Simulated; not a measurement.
SrO:
```
SrO
1.0
    0.00000     2.58014     2.58014
    2.58014     0.00000     2.58014
    2.58014     2.58014     0.00000
Sr O
1 1
Direct
  0.50000   0.50000   0.50000
  0.00000   0.00000   0.00000
```

Relaxed with r²SCAN.

### Question
Give charges and volumes of the independent atoms from Bader basins, plane-wave PAW r²SCAN.

### Answer


| atom | Bader charge (e) | Bader volume (Å³) |
|---|---|---|
| Sr1 | +1.53 | 17.0 |
| O2 | -1.53 | 17.3 |

Space group Fm-3m (rock salt). Symmetry was held in the r²SCAN relaxation; phonons on a q-mesh show no instability.

Potentials: the earlier of the program's two PAW sets. The files were generated under PBE; for other functionals the program regenerates the frozen cores, and for LDA and PBEsol the local potential too.
